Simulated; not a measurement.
Unnamed-code input:

Unnamed-code input:
```yaml
crystal:
  lattice:
    - [0.0, 2.7225335365, 2.7225335365]
    - [2.7225335365, 0.0, 2.7225335365]
    - [2.7225335365, 2.7225335365, 0.0]
  atoms:
    - { symbol: Si, position: [0.25, 0.25, 0.25] }
    - { symbol: Si, position: [0.75, 0.75, 0.75] }
    - { symbol: Ni, position: [0.0, 0.0, 0.0] }
kpoints:
  mp_grid: { grid: [13, 13, 13] }
  band_path:
    path:
      - [[0.0, 0.0, 0.0], [0.5, 0.0, 0.5], [0.625, 0.25, 0.625]]  # Γ-X-U
      - [[0.375, 0.375, 0.75], [0.0, 0.0, 0.0], [0.5, 0.5, 0.5], [0.5, 0.25, 0.75], [0.5, 0.0, 0.5]]  # K-Γ-L-W-X
    npoints: 18
basis: { xc_grid: 2 }
hamiltonian:
  xc: pbe
  pseudopotentials: { kind: paw }
scf:
  n_extra_bands: 8
  convergence: { dr2_threshold: 0.0000000001 }
  occupations: { method: gaussian, width: 0.05 }
checkpoint: { write: metal.run }
output:
  forces: true
  stress: true
  eigenvalues: true
  cutoff_correction: 700 eV
  dos:
    e_range: [-15.0, 12.0]
    de: 0.05
    nscf_kmesh: { grid: [20, 20, 20] }
    projected: { site_lists: { cell: [Ni, Si] } }
```

Output (shortened):

```
Pseudopotentials: kind: paw
Pseudopotential: Si, paw, valence charge 4
Pseudopotential: Ni, paw, valence charge 18
Functional definition: PBE
Crystal: 3 atoms, lattice volume = 40.360 Å³
Basis set: ecut = 420 eV, 749 PW (Γ), exchange–correlation on 54×54×54 points (8 copies of the dense FFT grid, shifted against one another)
Bands: 21, of which v1, the nominal top of the filled ones, is band 13 counted from 1 (12 counted from 0)
Symmetry: 48 space group operations
Space group: Fm-3m (ITA 225), of the structure as read, at distance tolerance 3.4e-5 Å
k-points: 84 of 2197
Initial wavefunctions: pseudopotential atomic-orbital guess
Eigensolver: davidson
Functional: x = pbe(κ = 0.804, μ = 0.2195149727645171), c = pbe(β = 0.06672455060314922)
SCF iter   1: F=—  HF=-7112.402973 eV  |F-HF|=—  |Δ(HF+E_count)|=         —  Δρ=1.02e-2  dr2=2.99e-2  ethr=1.77e-3  ⟨swp⟩=5.2  Hψ=8712  notcnv=0  defer=9
all-band conjugate gradients solve this SCF's bands
preconditioner: auto → Kerker (q_TF=auto, 2.535 Å⁻¹)
SCF iter   2: F=—  HF=-7112.400718 eV  |F-HF|=—  |Δ(HF+E_count)|=   2.25e-3  Δρ=3.65e-3  dr2=4.75e-3  ethr=1.15e-4  ⟨swp⟩=2.0  Hψ=2832  notcnv=0  defer=138
SCF iter   3: F=—  HF=-7112.400279 eV  |F-HF|=—  |Δ(HF+E_count)|=   4.39e-4  Δρ=7.57e-4  dr2=2.89e-4  ethr=1.83e-5  ⟨swp⟩=1.0  Hψ=1597  notcnv=0  defer=138
SCF iter   4: F=—  HF=-7112.400289 eV  |F-HF|=—  |Δ(HF+E_count)|=   9.32e-6  Δρ=2.20e-4  dr2=2.06e-5  ethr=1.11e-6  ⟨swp⟩=2.0  Hψ=2247  notcnv=0  defer=138
SCF iter   5: F=—  HF=-7112.400302 eV  |F-HF|=—  |Δ(HF+E_count)|=   1.32e-5  Δρ=6.25e-5  dr2=2.82e-6  ethr=7.93e-8  ⟨swp⟩=2.1  Hψ=2024  notcnv=0  defer=138
SCF iter   6: F=—  HF=-7112.400304 eV  |F-HF|=—  |Δ(HF+E_count)|=   1.83e-6  Δρ=2.06e-5  dr2=1.81e-7  ethr=1.08e-8  ⟨swp⟩=2.4  Hψ=2439  notcnv=0  defer=138
SCF iter   7: F=—  HF=-7112.400304 eV  |F-HF|=—  |Δ(HF+E_count)|=   6.14e-8  Δρ=1.25e-5  dr2=5.88e-8  ethr=6.96e-10  ⟨swp⟩=2.0  Hψ=2350  notcnv=0  defer=138
SCF iter   8: F=—  HF=-7112.400304 eV  |F-HF|=—  |Δ(HF+E_count)|=   5.27e-9  Δρ=7.40e-7  dr2=1.36e-10  ethr=2.26e-10  ⟨swp⟩=1.0  Hψ=1609  notcnv=0  defer=138
SCF iter   9: F=-7112.400304 eV  HF=-7112.400304 eV  |F-HF|=4.55e-12  |Δ(HF+E_count)|=  9.28e-11  Δρ=1.72e-7  dr2=1.13e-11  ethr=1.00e-12  ⟨swp⟩=8.6  Hψ=7564  notcnv=0
SCF 1 converged in 9 iterations: F = -7112.400304 eV  dr2 = 1.13e-11
NSCF: frozen V_eff on 110 k-points
NSCF: frozen V_eff on 256 k-points
SCF converged after 9 iterations
Free energy (F): -7112.400304 eV
Harris-Foulkes:  -7112.400304 eV  (|F-HF|=4.55e-12)
Internal energy: -7112.398929 eV  (E = F + TS)
E sigma→0 (E₀):  -7112.399616 eV
Entropy (-TS):   -0.001375 eV (-0.458 meV/atom)
Estimated correction to a cutoff of 700 eV: -0.002830 eV
Fermi energy:    12.910192 eV
--- Per-component energies (eV) ---
  E_band       = -351.138834
  E_kinetic    = 369.245604
  E_local      = -4934.364708  (includes V_loc(G=0)·N_el)
  E_nonlocal   = 679.664078
  E_hartree    = 2133.061299
  E_xc         = -198.805144
  E_vxc        = -207.861245  (∫ρ·V_xc dr)
  E_paw        = -2651.488496  (= ΣΔE_a)
  E_vpaw       = -523.946027  (= ΣTr[D̂ρ^β])
  E_aug_tail   = 0.000572  (compensation charges beyond the density's cutoff)
  E_ewald      = -2509.712134
  E_smearing   = -0.001375  (= −TS)
  E_closure    =  0.000000  (closes the sum)
  Σ components = -7112.400304   (vs F -7112.400304, Δ=0.00e0)
  [band-id]    e_kinetic+e_local+e_nonlocal+2·e_hartree+e_vxc+e_vpaw+e_augmentation_tail = -351.139129   (vs E_band -351.138834, Δ=-2.94e-4)
--- Forces (eV/Å), atoms counted from 1 ---
  atom   1  Si     0.00000000     0.00000000     0.00000000
  atom   2  Si     0.00000000     0.00000000     0.00000000
  atom   3  Ni     0.00000000     0.00000000     0.00000000
  max |Σ_I F_I| component: 4.63e-17 eV/Å
--- Stress (GPa, compression-positive) ---
        0.000864       0.000000       0.000000
        0.000000       0.000864       0.000000
        0.000000       0.000000       0.000864
  P = ⅓ Tr σ = 0.0009 GPa (0.009 kbar)
  The stress holds the Pulay correction. Without it, at fixed plane waves, as pw.x and ABINIT print it: P = -0.0417 GPa
  The stress includes an estimate of the error left by incomplete SCF convergence (largest component 0.0001 GPa).
--- Band table (eV; the first three rows and the last of 84) ---
  k-point 0: bands = ["-91.6217", "-52.0169", "-52.0169", "-52.0169", "-0.7624", "7.8376", "7.8376", "7.8376", "9.5226", "9.5226", "12.4317", "14.5994", "14.5994", "14.5994", "15.1967", "15.1967", "15.1967", "17.5738", "17.5738", "17.5738", "19.8177"]
  k-point 1: bands = ["-91.6217", "-52.0170", "-52.0169", "-52.0169", "-0.6760", "7.6497", "7.8653", "7.8653", "9.5061", "9.5061", "12.3708", "13.6826", "14.1618", "14.1618", "15.6324", "15.6324", "16.2611", "17.2587", "17.2587", "17.4259", "20.4133"]
  k-point 2: bands = ["-91.6217", "-52.0171", "-52.0170", "-52.0170", "-0.4181", "7.1251", "7.9428", "7.9428", "9.4683", "9.4683", "11.6776", "13.4525", "13.5556", "13.5556", "15.8409", "15.8409", "16.8487", "17.2390", "17.2390", "17.6480", "21.6592"]
  k-point 83: bands = ["-91.6217", "-52.0175", "-52.0175", "-52.0172", "3.7657", "4.2405", "6.0878", "6.4368", "9.1930", "9.3057", "9.5030", "9.8684", "10.5752", "14.7292", "15.3529", "17.3815", "18.5407", "20.9456", "21.7724", "24.1715", "24.9251"]
  band table: 21 of 21 bands, residual norms ≤ 1.0e-3 eV
```

Cost: roughly 8 core-seconds on shared cores.

Symmetry was held in the PBE relaxation. The run is not spin-polarised.

Potentials: the later of the program's two PAW sets.

The unnamed code is a plane-wave DFT program.
